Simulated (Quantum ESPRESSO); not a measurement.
Quadrupole interaction in VBiO4

```yaml
crystal:
  lattice:
    - [-3.65076, 3.65076, 3.21904]
    - [3.65076, -3.65076, 3.21904]
    - [3.65076, 3.65076, -3.21904]
  atoms:
    - { symbol: V, position: [0.25000, 0.75000, 0.50000] }
    - { symbol: V, position: [0.50000, 0.50000, 0.00000] }
    - { symbol: Bi, position: [0.00000, 0.00000, 0.00000] }
    - { symbol: Bi, position: [0.75000, 0.25000, 0.50000] }
    - { symbol: O, position: [0.67072, 0.48919, 0.81847] }
    - { symbol: O, position: [0.23919, 0.92072, 0.31847] }
    - { symbol: O, position: [0.67072, 0.85225, 0.18153] }
    - { symbol: O, position: [0.60225, 0.92072, 0.68153] }
    - { symbol: O, position: [0.07928, 0.39775, 0.31847] }
    - { symbol: O, position: [0.51081, 0.32928, 0.18153] }
    - { symbol: O, position: [0.07928, 0.76081, 0.68153] }
    - { symbol: O, position: [0.14775, 0.32928, 0.81847] }
```
The geometry is a computed Materials Project entry, not a measured one. It is VBiO4 in I4₁/amd; whether this form has been observed was not checked. Stability against distortions was not tested. The run has no spin polarisation.

Convention: |Vzz| is the largest principal value, η_Q = (Vxx − Vyy)/Vzz, |C_Q| = |eQVzz/h|. Cores are frozen. Against all-electron runs on small test molecules, this scheme's |Vzz| missed by −2 to +6 % on O. V, Bi had no test against all-electron runs. Spin–orbit coupling is left out, a limit on Bi. The structure is static (0 K, no zero-point motion).

Quadrupole moments taken as inputs (sizes, barn, from the tables of PySCF and pymatgen): ⁵¹V 0.052, ²⁰⁹Bi 0.516, ¹⁷O 0.0256.

Task: What do the calculations give at each independent site (field gradients by PBE PAW (JTH datasets; density from pw.x of a modified build of Quantum ESPRESSO, gradients reconstructed from it by a script), 22.5 Ha, k-mesh 5×5×5 through Γ)?

Result: 
```csv
site,site symmetry,Vzz (10²¹ V/m²),η_Q,∣C_Q∣ (MHz)
"V (atoms 1, 2)",-4m2,-3.50,0.00,4.40 (⁵¹V)
"Bi (atoms 3, 4)",-4m2,8.47,0.00,106 (²⁰⁹Bi)
"O (atoms 5, 6, 7, 8, 9, 10, …)",m,-3.35,0.47,2.08 (¹⁷O)
```
